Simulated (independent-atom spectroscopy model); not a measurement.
# X-ray fluorescence of Nd₂FeCo₃Si₄

Material: Nd₂FeCo₃Si₄, density 6.712 g/cm³ (from a DFT-relaxed cell). Calculated with the Sherman equation for a thick sample under monochromatic light: primary fluorescence only, ideal detector. Only a fixed set of main lines is modelled (Kα, Kβ; from Sc Lℓ, Lη, Lα, Lβ1-4,6,15, Lγ1-3; from Gd Mα and Mβ, which are rough), and Siegbahn partners within 80 eV are merged at their weighted mean. Lines under 1 keV or 0.3 % are left out.

Conditions: 22.163 keV photons, incidence 45°, take-off 45° from the surface.

```
energy (keV)  assignment  relative intensity  depth (μm)
       4.633       Nd Lℓ                 1.1         3.4
       5.146       Nd Lη                0.59         4.4
       5.228    Nd Lα1,2                37.6         4.5
       5.722      Nd Lβ1                28.0         5.6
       5.723      Nd Lβ4                 6.4         5.6
       5.829      Nd Lβ3                10.0         5.9
       5.893      Nd Lβ6                0.46         6.0
       6.090   Nd Lβ2,15                 8.9         6.5
       6.400    Fe Kα1,2                27.8         3.8
       6.604      Nd Lγ1                 3.5         4.1
       6.894    Nd Lγ2,3                 2.4         3.6
       6.925    Co Kα1,2               100.0         3.6
       7.058    Fe Kβ1,3                 3.7         3.8
       7.649    Co Kβ1,3                13.8         3.7
```

The depth is the 1/e sampling depth of each line in this geometry.

No peak is listed for Si: its lines are not excited, lie outside the range or fall under the cut.
